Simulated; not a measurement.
Rb₂NbF₆:
```xyz
9
Lattice="6.1548 0.0000 0.0000 -3.0774 5.3303 0.0000 0.0000 0.0000 4.6137" Properties=species:S:1:pos:R:3 pbc="T T T"
Rb     0.0000     3.5535     3.2440
Rb     3.0774     1.7768     1.3697
Nb     0.0000     0.0000     0.0000
F      4.6747     0.8545     3.6014
F     -1.5973     4.4757     1.0123
F      3.0774     3.6212     3.6014
F      0.0000     1.7091     1.0123
F      1.4801     0.8545     3.6014
F      1.5973     4.4757     1.0123
```
The run started spin-polarised and ended ferromagnetic.

Relaxed with r²SCAN. Independent-particle spectrum: no excitons, no local fields, no scissors shift; 0.1 eV broadening; ε₁ of the summed bands alone.

Task: Tabulate the dielectric function from DFT-r²SCAN with PAW potentials.

Result: 

```tsv
E (eV)	ε₁ xx	ε₂ xx	ε₁ zz	ε₂ zz
0.0	2.35	0.00	2.27	0.00
0.5	2.36	0.00	2.27	0.00
1.0	2.27	0.13	2.28	0.00
1.5	2.32	0.00	2.29	0.00
2.0	2.35	0.00	2.31	0.00
2.5	2.38	0.00	2.34	0.00
3.0	2.42	0.00	2.37	0.00
3.5	2.47	0.00	2.42	0.00
4.0	2.53	0.01	2.49	0.01
4.5	2.60	0.01	2.55	0.01
5.0	2.70	0.01	2.70	0.04
5.5	2.86	0.01	2.86	0.10
6.0	3.13	0.01	3.16	0.09
6.5	3.84	0.25	4.09	1.27
7.0	3.98	1.27	1.64	2.68
7.5	2.42	2.67	1.17	0.34
8.0	1.55	1.13	2.07	0.29
8.5	1.83	0.27	2.34	0.25
9.0	2.45	0.26	2.91	0.44
9.5	3.14	0.35	3.24	0.96
10.0	4.05	0.88	3.26	1.12
10.5	3.98	3.86	3.85	3.18
11.0	1.16	3.44	1.46	2.99
11.5	0.37	2.21	1.08	2.48
12.0	0.70	1.23	0.66	1.22
```

With all bands, ε∞ without local fields is 2.48 (xx = yy), 2.40 (zz).

Space group P-3m1. The first step of the workflow began from a Materials Project structure, measured or hypothetical; the Crystallography Open Database files this formula in space group No. 164, but the cells were not matched. Its standing as an ambient phase is unchecked. The r²SCAN relaxation kept the symmetry of its start; its stability against distortions is not shown here. Spin order of the final state: ferromagnetic, chosen from 4 collinear starts compared on coarse meshes (ties went to the first, and starts can fall back to one state), not a proven ground state: two antiferromagnetic orders lay marginally lower on those meshes. Other orbital occupations within this spin state were not tried. No Hubbard U is applied. Spin–orbit coupling is left out wherever it is not named.

Potentials: the later of the program's two PAW sets.
